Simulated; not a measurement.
Here is the system:

TiNi3:
```cif
data_Ni12Ti4
_chemical_formula_sum 'Ti4 Ni12'
_space_group_name_H-M_alt 'P 1'
_space_group_IT_number 1
_cell_length_a 5.03308
_cell_length_b 5.03308
_cell_length_c 8.21249
_cell_angle_alpha 90.000
_cell_angle_beta 90.000
_cell_angle_gamma 120.000
loop_
_space_group_symop_operation_xyz
  'x, y, z'
loop_
_atom_site_label
_atom_site_type_symbol
_atom_site_fract_x
_atom_site_fract_y
_atom_site_fract_z
_atom_site_occupancy
Ti1 Ti 0.66667 0.33333 0.75000 1
Ti2 Ti 0.33333 0.66667 0.25000 1
Ti3 Ti 0.00000 0.00000 0.50000 1
Ti4 Ti 0.00000 0.00000 0.00000 1
Ni1 Ni 0.50000 0.50000 0.00000 1
Ni2 Ni 0.00000 0.50000 0.50000 1
Ni3 Ni 0.50000 0.00000 0.00000 1
Ni4 Ni 0.50000 0.50000 0.50000 1
Ni5 Ni 0.00000 0.50000 0.00000 1
Ni6 Ni 0.50000 0.00000 0.50000 1
Ni7 Ni 0.82806 0.65613 0.25000 1
Ni8 Ni 0.17194 0.34387 0.75000 1
Ni9 Ni 0.17194 0.82806 0.75000 1
Ni10 Ni 0.82806 0.17194 0.25000 1
Ni11 Ni 0.34387 0.17194 0.25000 1
Ni12 Ni 0.65613 0.82806 0.75000 1
```

This is the PBEsol-relaxed structure.

Task: All from PBEsol in a plane-wave PAW code, unless another level is named. Estimate the density of states at the Fermi level.

Result: 0.18 states/eV per atom (mean over ±0.08 eV).

Task: Give the formation energy from the elements (no fitted shifts).

Result: -0.51 eV/atom.

Space group P6_3/mmc. The workflow started from a Materials Project entry (that database holds measured and hypothetical structures alike); the Crystallography Open Database files this formula in space group No. 194, but the cells were not matched. Its standing as an ambient phase is unchecked. Symmetry was held in the PBEsol relaxation; whether a distortion lowers the energy is not shown. No spin polarisation was allowed. The references are the lowest solids computed at this level, not always the standard phases.

Potentials: the later of the program's two PAW sets.
